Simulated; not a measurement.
## Ac3P4 (Th3P4-type structure)

The computed numbers are results of PBE, scalar-relativistic (no spin polarisation) in a plane-wave PAW code at 600 eV, Γ-centred 4×4×4 mesh, 0.05 eV Gaussian smearing. The datasets are the program's generated set soft_2.

```yaml
crystal:
  lattice:
    - [-4.57673, 4.57673, 4.57673]
    - [4.57673, -4.57673, 4.57673]
    - [4.57673, 4.57673, -4.57673]
  atoms:
    - { symbol: Ac, position: [0.25000, 0.62500, 0.37500] }
    - { symbol: Ac, position: [0.75000, 0.87500, 0.12500] }
    - { symbol: Ac, position: [0.37500, 0.25000, 0.62500] }
    - { symbol: Ac, position: [0.12500, 0.75000, 0.87500] }
    - { symbol: Ac, position: [0.62500, 0.37500, 0.25000] }
    - { symbol: Ac, position: [0.87500, 0.12500, 0.75000] }
    - { symbol: P, position: [0.16312, 0.16312, 0.16312] }
    - { symbol: P, position: [0.50000, 0.00000, 0.33688] }
    - { symbol: P, position: [0.00000, 0.33688, 0.50000] }
    - { symbol: P, position: [0.33688, 0.50000, 0.00000] }
    - { symbol: P, position: [0.66312, 0.66312, 0.66312] }
    - { symbol: P, position: [0.50000, 0.00000, 0.83688] }
    - { symbol: P, position: [0.83688, 0.50000, 0.00000] }
    - { symbol: P, position: [0.00000, 0.83688, 0.50000] }
```

The start was a prototype's sites filled with these elements, not a measured cell.

Problem. Which orbitals carry the states at the Fermi level, and how many states are there?

Solution. Within 0.1 eV of it: P 3p 69 %, Ac 6d 20 % (shares among the projected shells). The density of states at the Fermi level is about 9.9 states/eV per cell, averaged over 0.3 eV.

Density of states (tetrahedra, averaged over 0.4 eV; states/eV per cell of 14 atoms; energy in eV from the Fermi level; projections on Löwdin-orthogonalised atomic orbitals, summed over sites):

```tsv
E	total	P 3p	Ac 6d	Ac 5f	Ac 7s	Ac 6p
-3.65	0.0	0.0	0.0	0.0	0.0	0.0
-3.25	3.8	2.1	0.9	0.1	0.5	0.0
-2.85	8.3	4.9	1.8	0.4	0.8	0.1
-2.45	11.3	6.9	2.7	0.5	0.7	0.3
-2.05	14.6	9.1	3.7	0.6	0.5	0.4
-1.65	15.4	9.9	3.8	0.7	0.3	0.6
-1.25	8.2	5.3	1.9	0.4	0.2	0.2
-0.85	14.5	9.8	2.9	0.8	0.2	0.4
-0.45	22.5	14.9	5.2	1.3	0.2	0.5
-0.05	10.4	7.0	2.1	0.7	0.1	0.2
0.35	10.9	7.9	1.6	1.1	0.0	0.2
0.75	0.0	0.0	0.0	0.0	0.0	0.0
1.15	0.0	0.0	0.0	0.0	0.0	0.0
1.55	0.1	0.0	0.1	0.0	0.0	0.0
1.95	2.1	0.2	1.4	0.3	0.0	0.0
2.35	11.3	1.5	7.1	1.8	0.2	0.0
2.75	8.6	1.3	5.2	1.4	0.1	0.0
3.15	5.3	0.5	2.9	1.3	0.1	0.0
3.55	15.0	1.4	8.2	3.5	0.7	0.0
3.95	14.0	1.0	7.2	3.7	0.6	0.0
```

A formal count (Ac³⁺, P³⁻) falls 3 electrons a formula unit short of closing the anions' shells, so the anion bands keep holes, which fits the metal found.

These numbers lack spin–orbit coupling.

Run time: the PBE single point behind this (14 atoms in its input) took 2.3 min of wall time on 8 threads (processor not recorded). The program was a development build.
